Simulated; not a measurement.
# Relaxation of Zr3TiSi8

Computed with DFT PBEsol, scalar-relativistic, plane waves, PAW. Settings: 420 eV cutoff, 8×8×6 k-mesh, Gaussian smearing of 0.10 eV, no spin polarisation.

What was changed: 1 of 4 Zr sites taken by Ti, cell and atoms relaxed.

Command:

```bash
dft run input.yaml --threads 2 --pin off --max-ram 5120MiB --backend cpu --events-out ev --progress --plain --runs-dir out
```

Input:

```yaml
crystal:
  lattice:
    - [-3.6349966682, 0.0, 3.6314759411]
    - [-3.6349966682, 0.0, -3.6314759411]
    - [-1.8174983341, -7.1304869607, 0.0]
  atoms:
    - { symbol: Zr, position: [0.4270781985, 0.6770781985, 0.7916872059] }
    - { symbol: Zr, position: [0.9270781985, 0.1770781985, 0.7916872059] }
    - { symbol: Zr, position: [0.5729218015, 0.3229218015, 0.2083127941] }
    - { symbol: Ti, position: [0.0729218015, 0.8229218015, 0.2083127941] }
    - { symbol: Si, position: [0.5972631228, 0.8472631228, 0.1109475089] }
    - { symbol: Si, position: [0.0972631228, 0.3472631228, 0.1109475089] }
    - { symbol: Si, position: [0.4027368772, 0.1527368772, 0.8890524911] }
    - { symbol: Si, position: [0.9027368772, 0.6527368772, 0.8890524911] }
    - { symbol: Si, position: [0.7499452016, 0.9999452016, 0.5002191937] }
    - { symbol: Si, position: [0.2499452016, 0.4999452016, 0.5002191937] }
    - { symbol: Si, position: [0.2500547984, 5.47984e-05, 0.4997808063] }
    - { symbol: Si, position: [0.7500547984, 0.5000547984, 0.4997808063] }
basis:
  ecutwfc: 420
kpoints:
  mp_grid: { grid: [8, 8, 6] }
hamiltonian:
  xc: pbesol
scf:
  occupations: { method: gaussian, width: 0.1 }
output:
  forces: true
  stress: true
  eigenvalues: true
relax:
  adjacent_minimum: "off"
  f_tol: 0.015
  max_steps: 60
  cell: { stress_tol: 0.15 }
```

F is the free energy. Steps run on the plane waves of an earlier cell, but the last one, and at times one on the way, on a freshly chosen basis, so a repeated geometry can differ a little in energy.

Steps:

```tsv
step	F − F(1) (eV)	largest force component (eV/Å)	V (Å³/atom)	P (GPa)
1	0.0000	0.380	15.688	0.80
2	-0.0137	0.507	15.846	-0.68
3	-0.0876	0.118	15.765	-0.07
4	-0.0891	0.024	15.753	0.00
5	-0.0892	0.005	15.755	0.01
6	-0.0894	0.005	15.755	0.01
```

Relaxed structure:

```yaml
crystal:
  lattice:
    - [-3.63683, 0.00014, 3.63587]
    - [-3.63683, 0.00014, -3.63587]
    - [-1.81813, -7.14864, 0.00000]
  atoms:
    - { symbol: Zr, position: [0.42842, 0.67683, 0.78951] }
    - { symbol: Zr, position: [0.92683, 0.17842, 0.78951] }
    - { symbol: Zr, position: [0.57324, 0.32324, 0.20612] }
    - { symbol: Ti, position: [0.07327, 0.82327, 0.20817] }
    - { symbol: Si, position: [0.59494, 0.84534, 0.11905] }
    - { symbol: Si, position: [0.09534, 0.34494, 0.11905] }
    - { symbol: Si, position: [0.39791, 0.14791, 0.89693] }
    - { symbol: Si, position: [0.90343, 0.65343, 0.89810] }
    - { symbol: Si, position: [0.75502, 0.99834, 0.49341] }
    - { symbol: Si, position: [0.24834, 0.50502, 0.49341] }
    - { symbol: Si, position: [0.24797, 0.99797, 0.49363] }
    - { symbol: Si, position: [0.75528, 0.50528, 0.49310] }
```

It takes space group Cm (No. 8, monoclinic). Conventional cell: a = 7.274 Å, b = 7.272 Å, c = 7.376 Å, α = 90.00°, β = 104.27°, γ = 90.00°. Around Zr (site symmetry 1) lie 10 Si at 2.67 to 2.98 Å. Zr (site symmetry m) is surrounded by 10 Si at 2.64 to 2.87 Å. Ti (site symmetry m) is surrounded by 10 Si at 2.65 to 2.86 Å. Around Si (site symmetry 1) lie 2 Si at 2.41 Å and 2 Zr at 2.64 to 2.65 Å and 2 Ti at 2.65 Å. Around Si (site symmetry m) lie 2 Si at 2.41 Å and 4 Zr at 2.67 to 2.69 Å. Around Si (site symmetry m) lie 2 Si at 2.41 Å and 4 Zr at 2.68 to 2.70 Å. Si (site symmetry 1) has 4 Si at 2.54 to 2.61 Å and 1 Ti at 2.72 Å and 3 Zr at 2.76 to 2.79 Å as nearest neighbours. Si (site symmetry m) is surrounded by 4 Si at 2.54 to 2.61 Å and 1 Ti at 2.71 Å and 3 Zr at 2.76 to 2.79 Å.

The run converged. 

Run time: a run of the PBEsol cell relaxation behind this (12 atoms in its input) took 5.6 min of wall time on 2 threads of Arm Neoverse V2, with a peak memory of 1 GiB. The host was shared with other jobs. The program was a development build.
